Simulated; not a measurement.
Q: Name crystals whose computed values (PBEsol in a plane-wave PAW code) fall in these windows: highest Γ mode, no LO–TO term (cm⁻¹) 230 to 290; Θ_D (K) 530 to 670; B₀ by P(V) fit (GPa) 290 to 390.

A: 

| crystal | highest Γ mode, no LO–TO term (cm⁻¹) | Θ_D (K) | B₀ by P(V) fit (GPa) |
|---|---|---|---|
| Ru, hcp (Mg type) | 263 | 577 | 347 |
Others may fit too.

The cell was relaxed under the symmetry of its start. Named crystals with no word on spin ran without spin polarisation. Scalar-relativistic: spin–orbit coupling is off unless named, which matters more the heavier the elements.

Potentials: the earlier of the program's two PAW sets. The files were generated under PBE; for other functionals the program regenerates the frozen cores, and for LDA and PBEsol the local potential too.
